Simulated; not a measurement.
BeSnN₂ (chalcopyrite, I-42d) at seven volumes, DFT-PBE with PAW potentials, shape and atoms relaxed at each. One row is withheld.

```csv
V (Å³/atom),P (GPa),gap on the k-mesh (eV)
10.227,17.70,1.47
10.565,10.87,1.38
10.902,?,?
11.239,0.00,1.22
11.576,-4.31,1.14
11.913,-8.01,1.06
12.250,-11.18,0.98
```

Question: Fit the shown pressures and predict the withheld one.

Answer: Third-order Birch–Murnaghan: P = (3/2)B₀(x^(7/2) − x^(5/2))[1 + (3/4)(B′ − 4)(x − 1)] with x = (V₀/V)^(2/3). Least squares on the six rows gives V₀ = 11.239 Å³/atom, B₀ = 154.8 GPa, B′ = 4.08. At V = 10.902, x = 1.0205 and P = 5.01 GPa. The run itself gave 5.02 GPa.

Question: Do the same for the gap.

Answer: A parabola in y = ln(V/V₀) gives E_g = 1.22 + (-2.7)y + (-1)y² eV; at y = -0.0304 that is 1.30 eV. The run gave 1.30 eV.

A made-up cell: these elements were put on the sites of a structure type; neither database checked (COD, Materials Project) lists it. Whether it is the stable phase at ambient conditions was not checked. The PBE relaxation kept the symmetry of its start; its stability against distortions is not shown here. Scalar-relativistic: spin–orbit coupling is off unless named, which matters more the heavier the elements.

Potentials: the earlier of the program's two PAW sets.
